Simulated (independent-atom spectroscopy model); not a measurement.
**HfGeRu: ion backscattering**

Material: HfGeRu, density 12.074 g/cm³ (from a DFT-relaxed cell). Simulated ion backscattering from a thin film (Rutherford cross sections with L'Ecuyer screening, mean atomic weights, no energy loss or resonances); ideal resolution, and atoms about as light as the ion give no peak.

Conditions: 2 MeV ⁴He ions, scattering angle 170°.

| energy (keV) | assignment | relative intensity | kinematic factor | cross section (b/sr) |
| --- | --- | --- | --- | --- |
| 1607 | Ge | 19.8 | 0.8033 | 1.33 |
| 1709 | Ru | 37.5 | 0.8545 | 2.52 |
| 1830 | Hf | 100.0 | 0.9148 | 6.71 |

Question: How do the shares of the listed intensity compare with the atomic fractions?

Answer: Hf: 63.5 % of the intensity, 33.3 % of the atoms; Ru: 23.8 % of the intensity, 33.3 % of the atoms; Ge: 12.6 % of the intensity, 33.3 % of the atoms. The Rutherford cross section grows roughly as Z².
